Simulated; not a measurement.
Data:

ZnO:
```cif
data_O2Zn2
_chemical_formula_sum 'Zn2 O2'
_space_group_name_H-M_alt 'P 1'
_space_group_IT_number 1
_cell_length_a 3.91109
_cell_length_b 3.91109
_cell_length_c 3.41501
_cell_angle_alpha 90.000
_cell_angle_beta 90.000
_cell_angle_gamma 90.000
loop_
_space_group_symop_operation_xyz
  'x, y, z'
loop_
_atom_site_label
_atom_site_type_symbol
_atom_site_fract_x
_atom_site_fract_y
_atom_site_fract_z
_atom_site_occupancy
Zn1 Zn 0.50000 0.00000 0.06085 1
Zn2 Zn 0.00000 0.50000 0.93915 1
O1 O 0.00000 0.00000 0.00000 1
O2 O 0.50000 0.50000 0.00000 1
```

This is the LDA-relaxed structure.

Task: All from DFT-LDA with PAW potentials, unless another level is named. Estimate the electronic character.

Result: metallic (no gap).

Task: And the density of states at the Fermi level?

Result: 0.06 states/eV per atom (mean over ±0.08 eV).

Task: What about the formation energy from the elements (no fitted shifts)?

Result: -1.07 eV/atom.

Space group P4/nmm. A made-up cell: these elements were put on the sites of a structure type; neither database checked (COD, Materials Project) lists it. It is not the phase usual at ambient conditions (space group No. 186). The LDA relaxation kept the symmetry of its start. At this level the phase is dynamically unstable (imaginary phonons). A crystal of weakly bound layers computed without a dispersion correction: the cell and the soft elastic constants depend strongly on that. The references are the lowest solids computed at this level, not always the standard phases (solids in place of the gases).

Potentials: the earlier of the program's two PAW sets. The files were generated under PBE; for other functionals the program regenerates the frozen cores, and for LDA and PBEsol the local potential too.
